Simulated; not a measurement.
This input for Th2Si (antifluorite structure) was spoiled on purpose:

```yaml
crystal:
  lattice:
    - [0.0, 3.4746373225, 3.4746373225]
    - [3.4746373225, 0.0, 3.4746373225]
    - [3.4746373225, 3.4746373225, 0.0]
  atoms:
    - { symbol: Th, position: [0.25, 0.25, 0.25] }
    - { symbol: Th, position: [0.75, 0.75, 0.75] }
    - { symbol: Si, position: [0.0, 0.0, 0.0] }
basis:
  ecutwfc: 420
  ecutrho_ratio: 4
kpoints:
  mp_grid: { grid: [8, 8, 8] }
hamiltonian:
  xc: pbesol
scf:
  occupations: { method: fixed }
  max_iter: 75
output:
  forces: true
  stress: true
```

Launched as:
```sh
dft run input.yaml --threads 4 --pin off --max-ram 4096MiB --backend cpu --events-out ev --progress --plain --runs-dir out
```

Q: What is wrong with it?

A: Fixed occupations whatever the gap. Against the sound input: scf.occupations: {"method": "gaussian", "width": 0.05} → {"method": "fixed"} (the cap on iterations is only a precaution).

What the program printed:

SCF trace (energy estimate counted from the last row):
```tsv
iteration	ΔE (eV)	density residual (eV)
1	-0.010	3.79e-2
2	-2.0e-03	8.09e-3
3	1.2e-04	4.37e-4
4	1.0e-06	7.43e-6
5	0.000	1.17e-7
6	0.000	1.03e-8
```

```
SCF 1 converged in 6 iterations: F = -26734.229772 eV  dr2 = 1.03e-8
SCF converged after 6 iterations
Free energy (F): -26734.229772 eV
E sigma→0 (E₀):  -26734.229772 eV
Fermi energy:    13.922424 eV
--- Forces (eV/Å), atoms counted from 1 ---
  atom   1  Th     0.00000000     0.00000000     0.00000000
  atom   2  Th     0.00000000     0.00000000     0.00000000
  atom   3  Si     0.00000000     0.00000000     0.00000000
--- Stress (GPa, compression-positive) ---
        0.168577       0.000000       0.000000
        0.000000       0.168577       0.000000
        0.000000       0.000000       0.168577
  P = ⅓ Tr σ = 0.1686 GPa (1.686 kbar)
```

The run converged all the same; its warnings (band overlap at count, metallic iterate, unresolved pair at count) point to the fault. Its energy lies 55 meV/atom from the sound one. Cost: 1 s on 4 threads of Intel(R) Xeon(R) 6975P-C (Granite Rapids), with other jobs on the host, peak memory 0.46 GiB. The run before the change (PBEsol, 420 eV, 8×8×8 mesh) gave:

| run | P (GPa) | gap on the mesh (eV) | cell moment (μB) | largest force component (eV/Å) |
| --- | --- | --- | --- | --- |
| sound | 0.1 | metal | – | 0.000 |
| spoiled | 0.2 | metal | – | 0.000 |

The structure was built from a prototype; whether the compound forms in it isn't claimed.
